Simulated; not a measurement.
Here is the system:

TaRh$_{3}$:
```yaml
crystal:
  lattice:
    - [3.89176, 0.00000, 0.00000]
    - [0.00000, 3.89176, 0.00000]
    - [0.00000, 0.00000, 3.89176]
  atoms:
    - { symbol: Ta, position: [0.00000, 0.00000, 0.00000] }
    - { symbol: Rh, position: [0.00000, 0.50000, 0.50000] }
    - { symbol: Rh, position: [0.50000, 0.00000, 0.50000] }
    - { symbol: Rh, position: [0.50000, 0.50000, 0.00000] }
```

This is the PBE-relaxed structure.

All from the unnamed program at the PBE level (PAW), unless another level is named. Estimate the density of states at the Fermi level.

0.52 states/eV per atom (mean over ±0.08 eV).

What about the formation energy from the elements (no fitted shifts)?

-0.61 eV/atom.

Space group Pm-3m (Cu3Au type). The workflow started from a Materials Project entry (that database holds measured and hypothetical structures alike); the Crystallography Open Database files this formula in space group No. 221, but the cells were not matched. Whether it is the stable phase at ambient conditions was not checked. Symmetry was held in the PBE relaxation; its stability against distortions is not shown here. The run is not spin-polarised. The references are the lowest solids computed at this level, not always the standard phases. Scalar-relativistic: spin–orbit coupling is off unless named, which matters more the heavier the elements.

Potentials: the later of the program's two PAW sets.
